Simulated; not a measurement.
The relaxed structure here is a generated cell of Ge: the first start was made by placing the elements on the sites of a structure type, and the end was not matched to a known phase here, so it may be hypothetical. Known forms of Ge include space group No. 227.

The end point of a relaxation of Ge. Computed with PBEsol (plane waves to 420 eV, PAW, scalar-relativistic).

```xyz
1
Lattice="2.6682 0.0000 0.0000 0.0000 2.6682 0.0000 0.0000 0.0000 2.6682" Properties=species:S:1:pos:R:3 pbc="T T T"
Ge     0.0000     0.0000     0.0000
```

Question: Determine the symmetry and give the standard cell with its independent sites.

Answer: Space group Pm-3m (No. 221); a = 2.668 Å, b = 2.668 Å, c = 2.668 Å, α = 90.00°, β = 90.00°, γ = 90.00°

| atom | site | symmetry | x | y | z |
|---|---|---|---|---|---|
| Ge | 1a | m-3m | 0.0000 | 0.0000 | 0.0000 |

This is the simple cubic type.

Question: Give the shortest distances between elements (the closest pairs, up to four, under 3.6 Å).

Answer: Ge–Ge 2.67 Å.

- Volume per atom = 18.99 Å³
- Band gap = zero (metallic)
- Density of states at the Fermi level = about 0.52 states/eV/atom (0.05 eV Fermi–Dirac broadening, 17×17×17 k-mesh)

No spin polarisation in the result.

The run could not lose the symmetry of its start: the end is stationary, and may be a saddle point rather than a minimum.

It was reached from a disturbed copy of a Fmmm (No. 69) cell, against which it lies -0.10 eV/atom.
